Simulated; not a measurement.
Input:

AlN:
```
AlN
1.0
    5.29389     0.00000     0.00000
    0.00000     5.29389     0.00000
    0.00000     0.00000     3.10871
Al N
4 4
Cartesian
  1.70918   3.58471   0.00000
  3.58471   1.70918   0.00000
  4.35612   4.35612   1.55435
  0.93777   0.93777   1.55435
  1.66915   1.66915   0.00000
  3.62474   3.62474   0.00000
  0.97780   4.31609   1.55435
  4.31609   0.97780   1.55435
```

This is the PBEsol-relaxed structure.

Question: All from the unnamed program at the PBEsol level (PAW), unless another level is named. Give the static dielectric constant ε0 (ions relaxed, cell fixed).

Answer: 8.83 (xx = yy), 7.31 (zz).

Question: Predict the Born charges (a third of the trace).

Answer: Al +2.55, N -2.55 e.

Question: Next, the electronic dielectric constant ε∞ (DFPT)?

Answer: 4.47 (xx = yy), 4.35 (zz).

Space group P4_2/mnm. The start of the workflow was typed in or built on a structure type; neither database checked (COD, Materials Project) lists it. It is not the phase usual at ambient conditions (space group No. 186, 216). The cell was relaxed with PBEsol under the symmetry of its start; its stability against distortions is not shown here.

Potentials: the earlier of the program's two PAW sets. The files were generated under PBE; for other functionals the program regenerates the frozen cores, and for LDA and PBEsol the local potential too.
